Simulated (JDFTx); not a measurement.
```yaml
surface: InPt3(100), In/Pt outermost, slab composition In2Pt4
bulk: InPt3, Pm-3m, lattice of mp-20516 (not re-optimised)
slab: 6 atoms in 3 planes, 1x1, 4.4 Å between the outermost planes
in-plane cell: 4.019 × 4.019 Å, 16.15 Å²
cell_height: 20.0 Å
sampling: 6×6×1 k mesh, Fermi smearing 0.01 Ha, no spin polarisation
```

Whether this polymorph is the ambient one wasn't checked.

Profiles through the double layer of this slab, charged, in SCCS (g09 parameters), water, 2 M KF; PBE, GBRV ultrasoft potentials, plane waves to 20/100 Ha, JDFTx (a modified build). z is the height above the outermost atoms, φ the plane-averaged electrostatic potential energy of an electron (zero in the bulk liquid), ρ_b the bound charge of solvent and ions, s the cavity shape function (0 in the solid, 1 in the liquid).

```tsv
z (Å)	n (e/Å³)	s	φ (eV)	ρ_b (10⁻³ e/Å³)
0.92	0.1425	0.00	-1.644	0.00
1.36	0.0448	0.00	-0.716	0.00
1.81	0.0150	0.00	-0.095	0.44
2.25	0.0050	0.01	0.011	2.54
2.70	0.0017	0.41	0.012	1.79
3.14	0.0006	1.00	0.010	0.68
3.59	0.0002	1.00	0.008	0.24
4.03	0.0001	1.00	0.007	0.09
4.47	0.0000	1.00	0.006	0.03
4.92	0.0000	1.00	0.005	0.02
5.36	0.0000	1.00	0.004	0.01
5.81	0.0000	1.00	0.003	0.00
6.25	0.0000	1.00	0.002	0.00
6.70	0.0000	1.00	0.002	0.00
7.14	0.0000	1.00	0.002	0.00
7.59	0.0000	1.00	0.001	0.00
```

### Question
Is the electrode positively or negatively charged, and roughly by how much?

### Answer
Negatively: σ = -4.2 μC/cm² per face. The liquid's bound charge is of the opposite sign overall, and far from the surface φ decays with the screening length (2.1 Å).
